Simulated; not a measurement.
Consider the following.

SiNF:
```cif
data_FNSi
_chemical_formula_sum 'Si1 N1 F1'
_space_group_name_H-M_alt 'P3m1'
_space_group_IT_number 156
_space_group_name_Hall 'P 3 -2"'
_cell_length_a 2.88723
_cell_length_b 2.88723
_cell_length_c 4.57100
_cell_angle_alpha 90.000
_cell_angle_beta 90.000
_cell_angle_gamma 120.000
loop_
_atom_site_label
_atom_site_type_symbol
_atom_site_symmetry_multiplicity
_atom_site_Wyckoff_symbol
_atom_site_fract_x
_atom_site_fract_y
_atom_site_fract_z
_atom_site_occupancy
Si1 Si 1 a 0.00000 0.00000 0.36527 1
N1 N 1 c 0.66667 0.33333 0.27133 1
F1 F 1 a 0.00000 0.00000 0.71506 1
```

This is the LDA-relaxed structure.

Task: All from the unnamed program at the LDA level (PAW), unless another level is named. Give the largest static χ(2) component.

Result: 1.00 pm/V.

Task: Give the Born charges (a third of the trace).

Result: Si +3.10, N -2.14, F -0.96 e.

Task: Give the electronic dielectric constant ε∞ (DFPT).

Result: 3.32 (xx = yy), 2.49 (zz).

Task: What about the static dielectric constant ε0 (ions relaxed, cell fixed)?

Result: 6.64 (xx = yy), 3.31 (zz).

The start of the workflow was typed in or built on a structure type; neither database checked (COD, Materials Project) lists it. Whether it is the stable phase at ambient conditions was not checked. The LDA relaxation kept the symmetry of its start; its stability against distortions is not shown here. The volume moved by -28 % from the start of the relaxation. A crystal of weakly bound layers computed without a dispersion correction: the cell and the soft elastic constants depend strongly on that.

Potentials: the earlier of the program's two PAW sets. The files were generated under PBE; for other functionals the program regenerates the frozen cores, and for LDA and PBEsol the local potential too.
